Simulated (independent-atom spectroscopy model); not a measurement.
Calculated by the mixture rule from the Elam, Ravel and Sieber tables (narrow beam). Densities come from database cells, mostly DFT-relaxed, and some compounds are hypothetical. Photon energy 150 keV.

**Question.** Order these materials by μ/ρ (cm²/g), smallest first.
A. EuMo₆Se₈ (6.994 g/cm³)
B. Li₅Ti₆FeO₁₆ (3.5 g/cm³)
C. Ba₄As₂O (5.043 g/cm³)
D. Cs₂InBiF₆ (4.871 g/cm³)

**Answer.** B (0.1533), A (0.4241), C (0.6592), D (1.022).
